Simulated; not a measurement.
A starting guess for SnSe$_{2}$:

```yaml
crystal:
  lattice:
    - [1.69376, 0.97789, 6.55799]
    - [-1.69376, 0.97789, 6.55799]
    - [0.00000, -1.95579, 6.55799]
  atoms:
    - { symbol: Sn, position: [0.00000, 0.00000, 0.00000] }
    - { symbol: Se, position: [0.75230, 0.75230, 0.75230] }
    - { symbol: Se, position: [0.58100, 0.58100, 0.58100] }
```

What pressure and largest force component does DFT-PBE+D3(BJ) with PAW potentials find here?

21.0 GPa and 2.09 eV/Å.

Cell and atoms are relaxed under the start's symmetry. What changes?

The volume grows by 11.5 % and the energy changes by -395 meV/atom; space group R3m. Structure at the end of this first relaxation, on a coarse k-mesh:
```yaml
crystal:
  lattice:
    - [1.92662, 1.11233, 5.65313]
    - [-1.92662, 1.11233, 5.65313]
    - [0.00000, -2.22466, 5.65313]
  atoms:
    - { symbol: Sn, position: [0.00096, 0.00096, 0.00096] }
    - { symbol: Se, position: [0.76822, 0.76822, 0.76822] }
    - { symbol: Se, position: [0.56412, 0.56412, 0.56412] }
```

The cell is a constructed one: a structure type filled with these elements; neither database checked (COD, Materials Project) lists it. COD files the formula under space group No. 164, 217, so this cell is another polymorph or a model. Its standing as an ambient phase is unchecked. The PBE+D3(BJ) relaxation kept the symmetry of its start; whether a distortion lowers the energy is not shown. Spin–orbit coupling is left out wherever it is not named.

Potentials: the earlier of the program's two PAW sets.
